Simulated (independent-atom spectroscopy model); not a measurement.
k-ratios are calculated against notional pure-element standards by Monte Carlo with 8000 tracks; absorption is included, secondary fluorescence is not, and H to Be give no line.

Question: At 20 keV and take-off angle 40° a compound of density 3.911 g/cm³ gives the k-ratios Cs Lα 0.354, P Kα 0.0242, Se Lα 0.347. It holds only these elements. What is its simplest formula?

Answer: The composition follows by iterating the matrix correction: Cs₂PSe₅, with mass fractions Cs 38.4 %, P 4.5 %, Se 57.1 %. The matrix corrections, mass fraction over k-ratio, are Cs 1.09, P 1.85, Se 1.65; the escaping fractions of the generated X-rays are Cs 0.86, P 0.40, Se 0.39.

Run: 1.1 s of CPU time on 1 thread of Intel(R) Xeon(R) Processor @ 2.60GHz (shared host), peak memory 0.87 GiB. The time includes the standards where they had not yet been cached.
